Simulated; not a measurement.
According to the unnamed program at the PBE level (PAW), IrRhN₂ in the trigonal phase (R-3m; Ir on 3b, Rh on 3a, N on 6c) relaxes to a = 2.929 Å, c = 18.783 Å. Ir has 6 nearest neighbours from 2.07 Å (octahedral); Rh has 2 nearest neighbours from 1.94 Å (linear). Its formation energy from the elements is 69 kJ/mol-atom, with no fitted shifts.

Electronic character: metallic (no gap). The magnetic state found is non-magnetic (starting moments vanished).

The start of the workflow was typed in or built on a structure type; neither database checked (COD, Materials Project) lists it. Whether it is the stable phase at ambient conditions was not checked. The cell was relaxed with PBE under the symmetry of its start; its stability against distortions is not shown here. The workflow began spin-polarised and lost its moments. Its formation energy is positive at this level, so the cell may be metastable or incomplete. The references are the lowest solids computed at this level, not always the standard phases (solids in place of the gases). Scalar-relativistic: spin–orbit coupling is off unless named, which matters more the heavier the elements.

Potentials: the earlier of the program's two PAW sets.
